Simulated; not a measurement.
C (Fd-3m), relaxed with r²SCAN (plane waves, PAW): a = 9.5887 Å, b = 9.5887 Å, c = 9.5887 Å, α = 90.00°, β = 90.00°, γ = 90.00°.

- gap (eV): 5.12
- B₀ by P(V) fit (GPa): 87.4
- electron conductivity mass (mₑ): 2.3

**Question.** The same phase is relaxed and computed with PBE in the same code. What are the cell and these values now?

**Answer.** a = b = c = 9.6341 Å, α = β = γ = 90.00°.

- gap (eV): 4.67
- B₀ by P(V) fit (GPa): 83.7
- electron conductivity mass (mₑ): 2.6

Not the usual ambient phase: C, Fd-3m (C on 8b, C on 32e). All cells were relaxed under the symmetry of their starts (and spin orders); stability against distortions was not tested throughout.

Potentials: the later of the program's two PAW sets.

The program is a plane-wave DFT code.
